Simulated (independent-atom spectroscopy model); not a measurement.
**X-ray reflectivity of SiC / VO₂ / HfO₂ / Co / Si**

Model calculation of the specular X-ray reflectivity by Parratt recursion with Névot-Croce roughness and Henke factors; no beam divergence or background; θ is the grazing angle of incidence, not 2θ. Photon energy 17479.3 eV; layers from the top.

| layer | density (g/cm³) | thickness (nm) | roughness of its top (nm) |
| --- | --- | --- | --- |
| SiC | 3.01 | 1.86 | 0.62 |
| VO₂ | 4.32 | 16.4 | 0.62 |
| HfO₂ | 8.62 | 6.36 | 0.65 |
| Co | 8.36 | 4.85 | 0.13 |
| Si | 2.33 | substrate | 0.29 |

| θ (°) | log₁₀ R |
| --- | --- |
| 0.07 | -0.01 |
| 0.09 | -0.01 |
| 0.11 | -0.01 |
| 0.13 | -0.03 |
| 0.15 | -0.19 |
| 0.17 | -0.34 |
| 0.19 | -0.42 |
| 0.21 | -1.27 |
| 0.23 | -1.43 |
| 0.25 | -2.24 |
| 0.27 | -2.00 |
| 0.29 | -1.64 |
| 0.31 | -2.02 |
| 0.33 | -2.13 |
| 0.35 | -2.03 |
| 0.37 | -2.48 |
| 0.39 | -3.87 |
| 0.41 | -3.07 |
| 0.43 | -3.36 |
| 0.45 | -3.19 |
| 0.47 | -2.81 |
| 0.49 | -2.95 |
| 0.51 | -3.41 |
| 0.53 | -3.43 |
| 0.55 | -3.63 |
| 0.57 | -4.40 |
| 0.59 | -3.67 |
| 0.61 | -3.51 |
| 0.63 | -3.65 |
| 0.65 | -3.54 |
| 0.67 | -3.47 |
| 0.69 | -3.74 |
| 0.71 | -4.13 |
| 0.73 | -4.02 |
| 0.75 | -4.18 |
| 0.77 | -4.55 |
| 0.79 | -4.16 |
| 0.81 | -4.08 |
| 0.83 | -4.37 |
| 0.85 | -4.48 |

The reflectivity stays below one half from 0.17° on. Away from its ends the grid shows 8 minima deeper than 0.02 in log₁₀ R, and log₁₀ R is -4.5 at 0.85°. Above the critical angle this step would barely resolve the fastest fringes.
